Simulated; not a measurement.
Space group Fd-3m, origin choice 1 (No. 227); a = b = c = 5.3543 Å, α = β = γ = 90.00°

| atom | site | symmetry | x | y | z |
|---|---|---|---|---|---|
| Cu | 8a | -43m | 0.0000 | 0.0000 | 0.0000 |

Problem. List the spots of the zero-order Laue zone for the beam along [111].

Solution. one of each Friedel pair, out to 0.91 1/Å (kinematic intensities, thin crystal, no double diffraction; above 0.5 % of the strongest):

```
hkl      g (1/Å)  d (Å)  I (%)
-------  -------  -----  -----
2 0 -2     0.528  1.893    100
2 -2 0     0.528  1.893    100
0 2 -2     0.528  1.893    100
4 -2 -2    0.915  1.093     36
2 2 -4     0.915  1.093     36
2 -4 2     0.915  1.093     36
```

The structure was relaxed: PBE, not spin-polarised, no dispersion term. These elements were put into this structure type; it need not be a real phase. Analysis: spglib and pymatgen, 0.01 Å.
